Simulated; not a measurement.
HfGeO₃ in space group P4mm (No. 99; Hf on 1b, Ge on 1a, O on 2c, O on 1b), PBEsol in a plane-wave PAW code. The conduction-band minimum lies at Z, with 1 equivalent valley. Second derivatives d²E/dk² of the lowest band at one valley (eV·Å²), along Cartesian directions:

```csv
direction,d²E/dk²
[100],13.13
[010],13.13
[001],16.12
[110],13.13
[101],14.63
[011],14.63
```

Problem. Find the principal effective masses, the density-of-states mass and the conductivity mass.

Solution. Off-diagonal terms follow from H_xy = H[110] − (H_xx + H_yy)/2, and m*/mₑ = 7.620 eV·Å² over each eigenvalue: 0.47, 0.58, 0.58. One valley's DOS mass (m₁m₂m₃)^(1/3) = 0.54, conductivity mass 3/(Σ 1/mᵢ) = 0.54 mₑ.

Problem. What effective density of states Nc follows at 300 K for parabolic valleys?

Solution. Nc = 2.509e19 × 1 × (0.54)^(3/2) ≈ 1.0e19 cm⁻³.

The start of the workflow was typed in or built on a structure type; neither database checked (COD, Materials Project) lists it. Its standing as an ambient phase is unchecked. The PBEsol relaxation kept the symmetry of its start; its stability against distortions is not shown here. No spin polarisation was allowed. Scalar-relativistic: spin–orbit coupling is off unless named, which matters more the heavier the elements.

Potentials: the earlier of the program's two PAW sets. The files were generated under PBE; for other functionals the program regenerates the frozen cores, and for LDA and PBEsol the local potential too.

Edges and masses are those of Kohn–Sham bands, whose gap is no quasiparticle gap.
